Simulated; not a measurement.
Total density of states per atom from the unnamed program at the PBEsol level (PAW), in 0.25 eV bins, energy from the Fermi level:

(E (eV), states/eV/atom): (-7.85, 0.08); (-7.60, 0.09); (-7.35, 0.10); (-7.10, 0.11); (-6.85, 0.13); (-6.60, 0.15); (-6.35, 0.18); (-6.10, 0.23); (-5.85, 0.32); (-5.60, 0.71); (-5.35, 0.72); (-5.10, 0.83); (-4.85, 0.86); (-4.60, 0.86); (-4.35, 0.97); (-4.10, 0.90); (-3.85, 0.72); (-3.60, 0.91); (-3.35, 1.05); (-3.10, 0.99); (-2.85, 0.99); (-2.60, 1.18); (-2.35, 1.14); (-2.10, 0.76); (-1.85, 0.77); (-1.60, 1.05); (-1.35, 1.36); (-1.10, 1.20); (-0.85, 1.24); (-0.60, 1.19); (-0.35, 1.12); (-0.10, 0.98); (0.15, 0.99); (0.40, 1.05); (0.65, 0.99); (0.90, 1.01); (1.15, 0.72); (1.40, 0.71); (1.65, 0.72); (1.90, 0.70); (2.15, 0.64); (2.40, 0.59); (2.65, 0.58); (2.90, 0.80); (3.15, 0.87); (3.40, 0.84); (3.65, 0.81); (3.90, 0.92); (4.15, 0.95); (4.40, 1.23); (4.65, 1.22)

Task: Which of these materials gives this?
A) Pt, hcp (Mg type)
B) W, hcp (Mg type)
C) AlBW, Cmcm (W on 4c, Al on 4c, B on 4c)
D) P2W, Cmc2_1 (P on 4a, P on 4a, W on 4a)

Result: B, W, hcp (Mg type). Within 0.5 eV of the Fermi level: W 5d 87 %, W 6s 7 %, outside the projected shells 5 %. Projections are on Löwdin-orthogonalised atomic valence shells; empty p or d shells of many metals are not among them.

Space group P6_3/mmc (hcp (Mg type)). The start of the workflow was typed in or built on a structure type; the Crystallography Open Database copy checked does not list it. It is not the phase usual at ambient conditions (space group No. 229). The PBEsol relaxation kept the symmetry of its start; of distortions, only those at the zone centre were tested. The run is not spin-polarised. Spin–orbit coupling is left out wherever it is not named.

Potentials: the later of the program's two PAW sets.
